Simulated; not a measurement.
The relaxed structure here is a generated cell of Na: the first start was made by placing the elements on the sites of a structure type, and the end was not matched to a known phase here, so it may be hypothetical. Known forms of Na include space group No. 229.

The end point of a relaxation of Na. Space group P6₃/mmc (No. 194), AFLOW prototype A_hP4_194_ac (A3', as in La). Calculation: r2SCAN (plane waves to 500 eV, PAW, scalar-relativistic).

```cif
data_Na4
_chemical_formula_sum 'Na4'
_space_group_name_H-M_alt 'P63/mmc'
_space_group_IT_number 194
_space_group_name_Hall '-P 6c 2c'
_cell_length_a 3.76336
_cell_length_b 3.76336
_cell_length_c 12.30409
_cell_angle_alpha 90.000
_cell_angle_beta 90.000
_cell_angle_gamma 120.000
loop_
_atom_site_label
_atom_site_type_symbol
_atom_site_symmetry_multiplicity
_atom_site_Wyckoff_symbol
_atom_site_fract_x
_atom_site_fract_y
_atom_site_fract_z
_atom_site_occupancy
Na1 Na 2 a 0.00000 0.00000 0.00000 1
Na2 Na 2 c 0.33333 0.66667 0.25000 1
```

* **Volume per atom**: 37.73 Å³
* **Band gap**: no gap (metallic)
* **Density of states at the Fermi level**: about 0.46 states/eV/atom (0.05 eV Fermi–Dirac broadening, 14×14×4 k-mesh)
* **Shortest distances**: Na–Na 3.763 Å 
* **k-mesh**: 14×14×4

Band energies at high-symmetry points (eV from the Fermi level; labels of this space group; no spin-orbit coupling), from −5 eV up to 1.5 eV:

| point | energies |
|---|---|
| Γ | -3.45 -2.36 -2.36 0.50 1.17 |
| M | 0.25 0.38 1.06 1.21 |
| K | 1.43 1.43 |
| A | -3.18 -3.18 -1.03 -1.03 |
| L | 0.45 0.45 0.73 0.73 |
| H | – |

No spin polarisation in the result.

The run could not lose the symmetry of its start, so the end can be a saddle point.

All atoms sit on sites fixed by symmetry, so only the cell could relax.
